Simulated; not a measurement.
# How far is this Ga2BSb3 from the hull?

These are results of an electronic-structure code, DFT PBE, scalar-relativistic, plane waves, PAW, not measurements. Settings: cutoff 420 eV, Γ-centred meshes spaced at most about 0.3 Å⁻¹, and about 0.25 Å⁻¹ or finer for metals (2π included), Gaussian smearing. No spin polarisation.

The zero of energy is the elements' standard structures at the same level; no fitted shifts are applied.

All energies are static (0 K, no zero-point motion). These runs have no spin–orbit coupling, which can matter for Sb.

The competitors are the elements and 3 reference phases of this chemical system (from databases or known types: Ga3Sb, GaSb, GaSb3), relaxed at the same level; other known phases may be missing.

The candidate was reached from: TbB2Rh3 type (P6/mmm).

```
CELL_PARAMETERS angstrom
6.23261 0.00000 0.00000
-3.11630 5.39760 0.00000
0.00000 0.00000 4.86885
ATOMIC_POSITIONS crystal
Ga 0.33333 0.66667 0.50000
Ga 0.66667 0.33333 0.50000
B 0.00000 0.00000 0.50000
Sb 0.00000 0.50000 0.00000
Sb 0.50000 0.00000 0.00000
Sb 0.50000 0.50000 0.00000
```

The lowest competing mixture at this composition:

```json
{"phase": "B", "space group": "-", "source": "element", "share of atoms": "0.1667", "ΔE_f (eV/atom)": "0.000"}
{"phase": "Sb", "space group": "-", "source": "element", "share of atoms": "0.1667", "ΔE_f (eV/atom)": "-0.0015"}
{"phase": "GaSb", "space group": "F-43m (No. 216)", "source": "Materials Project", "share of atoms": "0.6667", "ΔE_f (eV/atom)": "-0.166"}
```

The lowest database cell of Sb (-0.0015) lies slightly below the reference, hence the non-zero entry.

Question: What are the hull's energy here, the candidate's formation energy and its margin?

Answer: The hull lies at -0.111 eV/atom, the weighted sum of the last column. The candidate has 1.002 eV/atom, which is 1.11 eV/atom above it. The candidate matches no cell in the subsets of the Crystallography Open Database and the Materials Project at hand. The margin is far too high for a likely synthesis.
